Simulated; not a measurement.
CdO (rock salt, space group No. 225) at seven volumes, r²SCAN in a plane-wave PAW code, scaled uniformly. One row is withheld.

```csv
V (Å³/atom),P (GPa)
11.854,17.51
12.245,10.64
12.636,4.86
13.026,0.00
13.417,?
13.808,-7.55
14.199,-10.45
```

**Question.** Fit the shown pressures and predict the withheld one.

**Answer.** P = (3/2)B₀(x^(7/2) − x^(5/2))[1 + (3/4)(B′ − 4)(x − 1)] with x = (V₀/V)^(2/3). Least squares on the six rows gives V₀ = 13.026 Å³/atom, B₀ = 149 GPa, B′ = 4.72. At V = 13.417, x = 0.9805 and P = -4.11 GPa. The run itself gave -4.10 GPa.

Space group Fm-3m (rock salt). The r²SCAN relaxation kept the symmetry of its start.

Potentials: the later of the program's two PAW sets.
